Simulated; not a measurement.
# BaNaSbSe₃: field gradients at two levels of theory

Cell: a refined structure from the COD, its atoms then relaxed with PBE in this cell.

```cif
data_BaNaSbSe3
_symmetry_space_group_name_H-M 'P2_1/c'
_symmetry_Int_Tables_number 14
_cell_length_a 6.2910
_cell_length_b 14.8000
_cell_length_c 8.0720
_cell_angle_alpha 90.000
_cell_angle_beta 105.484
_cell_angle_gamma 90.000
loop_
_atom_site_label
_atom_site_type_symbol
_atom_site_symmetry_multiplicity
_atom_site_Wyckoff_symbol
_atom_site_fract_x
_atom_site_fract_y
_atom_site_fract_z
Na Na 4 e 0.7479 0.2855 0.0745
Ba Ba 4 e 0.1745 0.4203 0.7799
Sb Sb 4 e 0.3772 0.4010 0.3386
Se13 Se 4 e 0.2601 0.2781 0.1038
Se17 Se 4 e 0.1958 0.6190 0.6053
Se21 Se 4 e 0.3016 0.5446 0.1434
```

One atom of each set is listed.

First run. Level of theory: DFT, PBE, plane waves and PAW, scalar-relativistic, 420 eV cutoff, Γ-centred 5×2×4 k-points, Fermi–Dirac smearing 0.02 eV.

| site | V_zz (10²¹ V/m²) | η |
| --- | --- | --- |
| Na | -1.00 | 0.83 |
| Ba | -2.45 | 0.18 |
| Sb | -19.18 | 0.23 |
| Se13 | 33.5 | 0.15 |
| Se17 | 33.0 | 0.13 |
| Se21 | 32.5 | 0.08 |

Second run. The same atoms and settings, except that the functional is r2SCAN and the cutoff is 500 eV.

(1) Given the first result, estimate the second.

Results:

(1) 

```csv
site,V_zz,η,change of V_zz
Na,-1.06,0.79,-0.06
Ba,-2.54,0.28,-0.09
Sb,-21.4,0.22,-2.21
Se13,34.8,0.14,+1.31
Se17,34.4,0.13,+1.35
Se21,33.8,0.08,+1.30
```

The largest change of V_zz is on Sb, from -19.18 to -21.4. In per cent, |V_zz| changes by +6 on Na, +4 on Ba, +12 on Sb, +4 on Se (all sites that start above 0.5).

Without spin–orbit coupling (the program notes it for Ba and Sb) the gradients can shift by some per cent, and by up to a factor of two, as the program warns. With these PAW files V_zz is typically within 2 to 3 % of all-electron values, but misses above 10 % occur on Sb.
For the second run: The largest force is 0.3 eV/Å, so the atoms aren't at the calculated equilibrium and relaxing them would move these values.

Cost: of two timed runs behind this (inputs of 24 atoms), the shorter took 1.7 min of wall time and the longer 2.5 min, on 4 threads of Intel Xeon Platinum 8488C (Sapphire Rapids). Launch command: `dft run input.yaml --threads 4 --pin off --max-ram 8192MiB --backend cpu --events-out ev --progress --plain --runs-dir out`. The hosts were shared, and the program was a development build.
